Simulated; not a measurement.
Here is the system:

NaCuO$_{2}$:
```
CELL_PARAMETERS angstrom
      3.24281     1.36815     0.00000
     -3.24281     1.36815     0.00000
     -3.09440     0.00000     5.20813
ATOMIC_POSITIONS crystal
  Na 0.00000 0.00000 0.50000
  Cu 0.00000 0.00000 0.00000
  O  0.57463 0.42537 0.22880
  O  0.42537 0.57463 0.77120
```

This is the PBEsol-relaxed structure. x, y and z are the axes in which the lattice vectors are written.

All from DFT-PBEsol with PAW potentials, unless another level is named. Predict the Born charges (a third of the trace).

Na +1.20, Cu +1.84, O -1.52 e.

Give the Bader charges.

Na +0.86, Cu +1.16, O -1.01 e.

Predict the electronic dielectric constant ε∞ (DFPT).

3.11 (xx), 9.10 (yy), 4.73 (zz).

Space group C2/m. The first step of the workflow began from a Materials Project structure, measured or hypothetical; the Crystallography Open Database files this formula in space group No. 12, but the cells were not matched. Whether it is the stable phase at ambient conditions was not checked. The cell was relaxed with PBEsol under the symmetry of its start; its stability against distortions is not shown here. No spin polarisation was allowed. No Hubbard U is applied.

Potentials: the later of the program's two PAW sets.
